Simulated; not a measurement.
Ga₂Se₃, in the lowest among the structures calculated here: Cc (No. 9), mS20; a = 6.6495 Å, b = 11.6492 Å, c = 6.6374 Å, α = 90.00°, β = 108.84°, γ = 90.00°; Ga 4a (0.470, 0.749, 0.495); Ga 4a (0.500, 0.086, 0.499); Se 4a (0.329, 0.078, 0.111); Se 4a (0.371, 0.418, 0.142); Se 4a (0.360, 0.737, 0.106). These are PBEsol (plane waves to 420 eV, PAW, scalar-relativistic) values and carry that method's errors. Element references, the lowest calculated here: Se (P3₁21), Ga (Cmce).

Predict the formation energy of this Cc form of Ga2Se3 from the elements from PBEsol.

-0.56 eV/atom.

Static energies, no anion corrections, no zero-point energy. Values are rounded to 0.01 eV/atom. The compounds carry no spin polarisation.
